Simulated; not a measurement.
**Computed properties of HfO2**

HfO2:
```xyz
3
Lattice="3.1972 0.0000 0.0000 -1.5986 2.7688 0.0000 0.0000 0.0000 4.5738" Properties=species:S:1:pos:R:3 pbc="T T T"
Hf     0.0000     0.0000     0.0000
O      0.0000     1.8459     0.9546
O      1.5986     0.9229     3.6192
```

Space group P-3m1 (No. 164), CdI2 type; conventional cell a = b = 3.197 Å, c = 4.574 Å, α = β = 90.00°, γ = 120.00°.

Method: LDA in a plane-wave PAW code. Structure relaxed to zero pressure with the same functional. Other levels are named where they apply.

Cell and energy:

* **Volume per atom**: 13.50 Å³
* **Density**: 8.63 g/cm³
* **Formation energy from the elements (no fitted shifts)**: -3.34 eV/atom

Electronic structure:

Band gap: 4.42 eV (indirect)
Valence-band maximum: on the K–Γ line, 66 % of the way from K
Conduction-band minimum: at K (2 equivalent valleys)
Smallest direct gap on the standard path: 4.91 eV
Electron effective mass: 0.94, 1.1, 1.1 mₑ (principal values)

Dielectric response:

- Electronic dielectric constant ε∞ (DFPT) = 4.91 (xx = yy), 2.73 (zz)
- Static dielectric constant ε0 (ions relaxed, cell fixed) = 25.2 (xx = yy), 4.17 (zz)
- Born charges (a third of the trace) = Hf +4.93, O -2.47 e

Phonons:

- Highest zone-centre frequency (without LO–TO term) = 16.88 THz
- Zone-centre stability = no imaginary mode at Γ
- Dynamical stability on the path = stable (no imaginary branch)
- Zero-point energy = 67.6 meV/atom
- Vibrational entropy at 300 K = 21.1 J/(K·mol of atoms)

The cell is a constructed one: a structure type filled with these elements; neither database checked (COD, Materials Project) lists it. It is not the phase usual at ambient conditions (space group No. 14, 29). The LDA relaxation kept the symmetry of its start. No spin polarisation was allowed. A crystal of weakly bound layers computed without a dispersion correction: the cell and the soft elastic constants depend strongly on that. The references are the lowest solids computed at this level, not always the standard phases (solids in place of the gases). Scalar-relativistic: spin–orbit coupling is off unless named, which matters more the heavier the elements.

Potentials: the earlier of the program's two PAW sets. The files were generated under PBE; for other functionals the program regenerates the frozen cores, and for LDA and PBEsol the local potential too.
